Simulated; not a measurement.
Input file for the unnamed code:

Unnamed-code input:
```yaml
crystal:
  lattice:
    - [0.0, 2.9999861538, 2.9999861538]
    - [2.9999861538, 0.0, 2.9999861538]
    - [2.9999861538, 2.9999861538, 0.0]
  atoms:
    - { symbol: Pb, position: [0.0, 0.0, 0.0] }
    - { symbol: F, position: [0.25, 0.25, 0.25] }
    - { symbol: F, position: [0.75, 0.75, 0.75] }
kpoints:
  mp_grid: { grid: [8, 8, 8] }
basis: { xc_grid: 2 }
hamiltonian:
  xc: pbe
  pseudopotentials: { kind: paw }
scf:
  occupations: { method: gaussian, width: 0.01 }
relax:
  f_tol: 0.01
  max_steps: 60
  cell: { stress_tol: 0.015 }
output: { eigenvalues: true }
```

Output (shortened):

```
Relaxation: its limit of steps is 60 (relax.max_steps)
Pseudopotentials: kind: paw
Pseudopotential: Pb, paw, valence charge 14
Pseudopotential: F, paw, valence charge 7
Functional definition: PBE
Crystal: 3 atoms, lattice volume = 53.999 Å³
Basis set: ecut = 420 eV, 1067 PW (Γ), exchange–correlation on 60×60×60 points (8 copies of the dense FFT grid, shifted against one another)
Bands: 18, of which v1, the nominal top of the filled ones, is band 14 counted from 1 (13 counted from 0)
Symmetry: 48 space group operations
Space group: Fm-3m (ITA 225), of the structure as read, at distance tolerance 3.8e-5 Å
k-points: 29 of 512
Initial wavefunctions: pseudopotential atomic-orbital guess
Eigensolver: davidson
Functional: x = pbe(κ = 0.804, μ = 0.2195149727645171), c = pbe(β = 0.06672455060314922)
SCF iter   1: F=—  HF=-13524.712063 eV  |F-HF|=—  |Δ(HF+E_count)|=         —  Δρ=4.67e-4  dr2=5.11e-5  ethr=1.77e-3  ⟨swp⟩=6.1  Hψ=2561  notcnv=0
all-band conjugate gradients solve this SCF's bands
preconditioner: auto → none
SCF iter   2: F=—  HF=-13524.711588 eV  |F-HF|=—  |Δ(HF+E_count)|=   4.76e-4  Δρ=3.99e-4  dr2=3.71e-5  ethr=1.83e-7  ⟨swp⟩=3.2  Hψ=1637  notcnv=0
SCF iter   3: F=—  HF=-13524.711601 eV  |F-HF|=—  |Δ(HF+E_count)|=   1.36e-5  Δρ=1.97e-4  dr2=4.06e-6  ethr=1.33e-7  ⟨swp⟩=2.4  Hψ=799  notcnv=0
SCF iter   4: F=—  HF=-13524.711648 eV  |F-HF|=—  |Δ(HF+E_count)|=   4.65e-5  Δρ=9.32e-5  dr2=1.38e-6  ethr=1.45e-8  ⟨swp⟩=2.0  Hψ=992  notcnv=0
SCF iter   5: F=—  HF=-13524.711657 eV  |F-HF|=—  |Δ(HF+E_count)|=   9.20e-6  Δρ=3.95e-5  dr2=5.33e-7  ethr=4.94e-9  ⟨swp⟩=2.0  Hψ=1044  notcnv=0
SCF iter   6: F=-13524.711657 eV  HF=-13524.711657 eV  |F-HF|=1.22e-8  |Δ(HF+E_count)|=   2.35e-7  Δρ=7.89e-6  dr2=1.67e-8  ethr=3.57e-10  ⟨swp⟩=3.0  Hψ=2019  notcnv=0
SCF 1 converged in 6 iterations: F = -13524.711657 eV  dr2 = 1.67e-8
relax step   1: F+E_penalty+E_count = -13524.71165664 eV  Δ(F+E_penalty+E_count) = +0.000e0 eV  max|allowed force component| = 1.234e-17 eV/Å  Δτ_max = 0.0000 Å  P = +0.026 GPa  Ω = 53.999 Å³  (6 SCF iters, dr2 threshold 1.00e-7 eV, accepted)
density extrapolation: transplant  |δρ|_rms = 3.606e-2 e/Å³  SAD shift = 6.064e-4 e/Å³
Crystal: 3 atoms, lattice volume = 54.037 Å³
Initial density: handed on by an earlier stage of this run
Initial wavefunctions: those handed on with the density
iter 1 solved again at ethr=7.56e-9 eV; its pass at ethr=3.10e-3 eV (dr2=2.12e-6 eV) is discarded
SCF iter   1: F=—  HF=-13524.711586 eV  |F-HF|=—  |Δ(HF+E_count)|=         —  Δρ=4.10e-5  dr2=1.43e-6  ethr=7.56e-9  ⟨swp⟩=2.2  Hψ=2957  notcnv=0
preconditioner: auto → none
SCF iter   2: F=—  HF=-13524.711550 eV  |F-HF|=—  |Δ(HF+E_count)|=   3.56e-5  Δρ=3.79e-5  dr2=4.14e-7  ethr=5.09e-9  ⟨swp⟩=3.0  Hψ=908  notcnv=0
SCF iter   3: F=—  HF=-13524.711550 eV  |F-HF|=—  |Δ(HF+E_count)|=   7.39e-8  Δρ=1.37e-5  dr2=9.26e-8  ethr=1.48e-9  ⟨swp⟩=2.0  Hψ=928  notcnv=0
SCF iter   4: F=-13524.711550 eV  HF=-13524.711550 eV  |F-HF|=8.95e-10  |Δ(HF+E_count)|=   2.01e-8  Δρ=1.96e-6  dr2=1.52e-9  ethr=6.17e-12  ⟨swp⟩=3.4  Hψ=2169  notcnv=0
SCF 2 converged in 4 iterations: F = -13524.711550 eV  dr2 = 1.52e-9
relax step   2: F+E_penalty+E_count = -13524.71155025 eV  Δ(F+E_penalty+E_count) = +1.064e-4 eV  max|allowed force component| = 6.476e-17 eV/Å  Δτ_max = 0.0000 Å  P = -0.024 GPa  Ω = 54.037 Å³  energy of the carried Pulay correction = -1.066e-4 eV  (4 SCF iters, dr2 threshold 1.73e-9 eV, accepted)
density extrapolation: transplant  |δρ|_rms = 3.605e-2 e/Å³  SAD shift = 2.910e-4 e/Å³
Crystal: 3 atoms, lattice volume = 54.019 Å³
iter 1 solved again at ethr=1.87e-9 eV; its pass at ethr=3.10e-3 eV (dr2=5.23e-7 eV) is discarded
SCF iter   1: F=—  HF=-13524.711638 eV  |F-HF|=—  |Δ(HF+E_count)|=         —  Δρ=1.87e-5  dr2=3.39e-7  ethr=1.87e-9  ⟨swp⟩=2.2  Hψ=2956  notcnv=0
preconditioner: auto → none
SCF iter   2: F=—  HF=-13524.711603 eV  |F-HF|=—  |Δ(HF+E_count)|=   3.52e-5  Δρ=1.89e-5  dr2=1.02e-7  ethr=1.21e-9  ⟨swp⟩=2.0  Hψ=878  notcnv=0
SCF iter   3: F=—  HF=-13524.711603 eV  |F-HF|=—  |Δ(HF+E_count)|=   2.21e-8  Δρ=5.40e-6  dr2=1.58e-8  ethr=3.66e-10  ⟨swp⟩=2.0  Hψ=928  notcnv=0
SCF iter   4: F=—  HF=-13524.711603 eV  |F-HF|=—  |Δ(HF+E_count)|=   3.18e-9  Δρ=1.54e-6  dr2=1.88e-9  ethr=5.66e-11  ⟨swp⟩=1.7  Hψ=634  notcnv=0
SCF iter   5: F=-13524.711603 eV  HF=-13524.711603 eV  |F-HF|=3.64e-12  |Δ(HF+E_count)|=  2.91e-10  Δρ=3.50e-7  dr2=8.33e-11  ethr=5.25e-12  ⟨swp⟩=4.0  Hψ=1653  notcnv=0
SCF 3 converged in 5 iterations: F = -13524.711603 eV  dr2 = 8.33e-11
relax step   3: F+E_penalty+E_count = -13524.71160278 eV  Δ(F+E_penalty+E_count) = -5.253e-5 eV  max|allowed force component| = 8.635e-17 eV/Å  Δτ_max = 0.0000 Å  P =  0.000 GPa  Ω = 54.019 Å³  energy of the carried Pulay correction = -5.546e-5 eV  (5 SCF iters, dr2 threshold 1.47e-9 eV, accepted)
Crystal: 3 atoms, lattice volume = 54.019 Å³
Initial wavefunctions: pseudopotential atomic-orbital guess (no wavefunctions were taken with the density)
iter 1 solved again at ethr=2.99e-8 eV; its pass at ethr=3.10e-3 eV (dr2=8.36e-6 eV) is discarded
SCF iter   1: F=—  HF=-13524.711778 eV  |F-HF|=—  |Δ(HF+E_count)|=         —  Δρ=8.43e-6  dr2=5.38e-9  ethr=2.99e-8  ⟨swp⟩=3.0  Hψ=4242  notcnv=0
preconditioner: auto → none
SCF iter   2: F=—  HF=-13524.711742 eV  |F-HF|=—  |Δ(HF+E_count)|=   3.68e-5  Δρ=3.62e-6  dr2=1.64e-9  ethr=1.92e-11  ⟨swp⟩=2.8  Hψ=952  notcnv=0
SCF iter   3: F=—  HF=-13524.711742 eV  |F-HF|=—  |Δ(HF+E_count)|=   1.41e-9  Δρ=1.84e-6  dr2=4.12e-10  ethr=5.86e-12  ⟨swp⟩=2.0  Hψ=700  notcnv=0
SCF iter   4: F=—  HF=-13524.711742 eV  |F-HF|=—  |Δ(HF+E_count)|=  2.67e-10  Δρ=4.82e-7  dr2=7.13e-11  ethr=1.47e-12  ⟨swp⟩=2.0  Hψ=928  notcnv=0
SCF iter   5: F=—  HF=-13524.711742 eV  |F-HF|=—  |Δ(HF+E_count)|=  1.46e-11  Δρ=1.57e-7  dr2=5.08e-12  ethr=1.00e-12  ⟨swp⟩=1.0  Hψ=522  notcnv=0
SCF iter   6: F=-13524.711742 eV  HF=-13524.711742 eV  |F-HF|=1.82e-12  |Δ(HF+E_count)|=  3.64e-12  Δρ=1.59e-8  dr2=4.28e-14  ethr=1.00e-12  ⟨swp⟩=4.7  Hψ=1896  notcnv=0
SCF 4 converged in 6 iterations: F = -13524.711742 eV  dr2 = 4.28e-14
relax step   4: F+E_penalty+E_count = -13524.71174166 eV  Δ(F+E_penalty+E_count) = -1.389e-4 eV  max|allowed force component| = 7.556e-17 eV/Å  Δτ_max = 0.0000 Å  P = +0.003 GPa  Ω = 54.019 Å³  stress off target by 2.88e-3 GPa  SCF on the basis re-selected at this cell (its energy is not comparable with the rows above)  (6 SCF iters)
basis re-selected at this cell: Δ(F+E_penalty+E_count) = -1.389e-4 eV, ΔP = +0.003 GPa vs the last step
the relaxation is at rest under the 48 symmetry operations that the run kept from its start: a minimum is not shown …
SCF converged after 6 iterations
Stability not checked (too_few_readings)
Free energy (F): -13524.711742 eV
Harris-Foulkes:  -13524.711742 eV  (|F-HF|=1.82e-12)
Internal energy: -13524.711742 eV  (E = F + TS)
E sigma→0 (E₀):  -13524.711742 eV
Fermi energy:    6.683075 eV
--- Per-component energies (eV) ---
  E_band       = -134.405303
  E_kinetic    = 697.359232
  E_local      = -2294.153659  (includes V_loc(G=0)·N_el)
  E_nonlocal   = 496.866271
  E_hartree    = 880.891232
  E_xc         = -381.415428
  E_vxc        = -337.818567  (∫ρ·V_xc dr)
  E_paw        = -10801.637909  (= ΣΔE_a)
  E_vpaw       = -458.445165  (= ΣTr[D̂ρ^β])
  E_aug_tail   = 0.004120  (compensation charges beyond the density's cutoff)
  E_ewald      = -2122.625602
  E_smearing   =  0.000000  (= −TS)
  E_closure    =  0.000000  (closes the sum)
  Σ components = -13524.711742   (vs F -13524.711742, Δ=0.00e0)
  [band-id]    e_kinetic+e_local+e_nonlocal+2·e_hartree+e_vxc+e_vpaw+e_augmentation_tail = -134.405302   (vs E_band -134.405303, Δ=4.20e-7)
--- Forces (eV/Å), atoms counted from 1 ---
  atom   1  Pb     0.00000000     0.00000000     0.00000000
  atom   2  F      0.00000000     0.00000000     0.00000000
  atom   3  F      0.00000000     0.00000000     0.00000000
  max |Σ_I F_I| component: 9.25e-18 eV/Å
--- Stress (GPa, compression-positive) ---
        0.002876       0.000000       0.000000
        0.000000       0.002876       0.000000
        0.000000       0.000000       0.002876
  P = ⅓ Tr σ = 0.0029 GPa (0.029 kbar)
  The stress holds the Pulay correction. Without it, at fixed plane waves, as pw.x and ABINIT print it: P = -0.4518 GPa
  The stress includes an estimate of the error left by incomplete SCF convergence (largest component  0.0000 GPa; it does not cover the PAW one-centre terms).
--- Band table (eV; the first three rows and the last of 29) ---
  k-point 0: bands = ["-16.3377", "-15.7820", "-9.9361", "-9.9361", "-9.9361", "-9.8929", "-9.8929", "-0.1543", "2.2254", "2.2254", "2.2254", "2.7115", "2.7115", "2.7115", "11.2066", "11.2066", "11.2066", "15.0188"]
  k-point 1: bands = ["-16.3109", "-15.8062", "-9.9309", "-9.9309", "-9.9088", "-9.8928", "-9.8928", "-0.3751", "2.1066", "2.1986", "2.1986", "2.6869", "2.6869", "3.0745", "10.6923", "11.3238", "11.3238", "15.8891"]
  k-point 2: bands = ["-16.2401", "-15.8693", "-9.9235", "-9.9235", "-9.8870", "-9.8870", "-9.8445", "-0.8029", "1.9367", "2.1347", "2.1347", "2.6271", "2.6271", "3.7202", "9.9836", "11.6100", "11.6100", "17.1786"]
  k-point 28: bands = ["-16.0397", "-16.0397", "-9.9098", "-9.8842", "-9.8619", "-9.8022", "-9.8022", "-1.6800", "1.0538", "2.0435", "2.0435", "3.0562", "3.1638", "4.4721", "10.4724", "10.4724", "11.8889", "14.6347"]
  band table: 18 of 18 bands, residual norms ≤ 1.0e-3 eV
--- Relaxed structure (3 steps of the walk, 3 accepted, 1 SCFs on fresh bases) ---
  F+E_penalty+E_count = -13524.71174166 eV   max|allowed force component| = 7.556e-17 eV/Å   (the final SCF, on the basis selected at the relaxed cell)
to start a new deck from the relaxed geometry:
  cell:  # Å, volume = 54.0187 Å³
    - [0.0, 3.0003459023190446, 3.0003459023190446]
    - [3.0003459023190446, 0.0, 3.0003459023190446]
    - [3.0003459023190446, 3.0003459023190446, 0.0]
  atoms:
    - { symbol: Pb, position: [0.0, 0.0, 0.0] }
    - { symbol: F, position: [0.25, 0.25, 0.25] }
    - { symbol: F, position: [0.75, 0.75, 0.75] }
```

Cost: about 6 core-seconds (a rough figure) on shared cores.

The PBE relaxation kept the symmetry of its start. Scalar-relativistic: spin–orbit coupling is off unless named, which matters more the heavier the elements.

Potentials: the later of the program's two PAW sets.

The unnamed code is a plane-wave DFT program.
